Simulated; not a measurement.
Crystals of one structure type (rock salt), relaxed and computed with PBE (plane waves, PAW).

```
crystal  a (Å)  ΔH_f (eV/atom)  B₀ by P(V) fit (GPa)
-------  -----  --------------  --------------------
ZrRu       [?]             [?]                   [?]
NbRu     5.195            0.37                   188
MoRu     5.101            0.88                   214
TaRu     5.206            0.34                   200
```

Question: Complete the blanks.

Answer: 
- ZrRu, a (Å): 5.356
- ZrRu, ΔH_f (eV/atom): 0.05
- ZrRu, B₀ by P(V) fit (GPa): 140

Typed or built starts, not in the databases checked: ZrRu, rock salt; NbRu, rock salt; MoRu, rock salt; TaRu, rock salt. All cells were relaxed under the symmetry of their starts (and spin orders); stability against distortions was not tested throughout. Rows with no word on spin ran without spin polarisation. Spin–orbit coupling is left out wherever it is not named.

Potentials: the earlier of the program's two PAW sets.

Formation energies count from the lowest solids of the elements computed at the same level, not from gases.
